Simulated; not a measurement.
VPbO3 (cubic perovskite, space group No. 221) at seven volumes, LDA (plane waves, PAW), scaled uniformly. One row is withheld.

| V (Å³/atom) | P (GPa) |
|---|---|
| 10.063 | 25.72 |
| 10.395 | 15.70 |
| 10.727 | 7.20 |
| 11.058 | -0.01 |
| 11.390 | ? |
| 11.722 | -11.32 |
| 12.054 | -15.72 |

Question: Fit the shown pressures and predict the withheld one.

Answer: P = (3/2)B₀(x^(7/2) − x^(5/2))[1 + (3/4)(B′ − 4)(x − 1)] with x = (V₀/V)^(2/3). Least squares on the six rows gives V₀ = 11.058 Å³/atom, B₀ = 221 GPa, B′ = 4.46. At V = 11.390, x = 0.9805 and P = -6.12 GPa. The run itself gave -6.13 GPa.

Space group Pm-3m (cubic perovskite). The workflow started from a Materials Project entry (that database holds measured and hypothetical structures alike); the Crystallography Open Database copy checked does not list it. COD files the formula under space group No. 99, so this cell is another polymorph or a model. Whether it is the stable phase at ambient conditions was not checked. The cell was relaxed with LDA under the symmetry of its start; its stability against distortions is not shown here. The workflow began spin-polarised and lost its moments. No Hubbard U is applied. Scalar-relativistic: spin–orbit coupling is off unless named, which matters more the heavier the elements.

Potentials: the later of the program's two PAW sets.
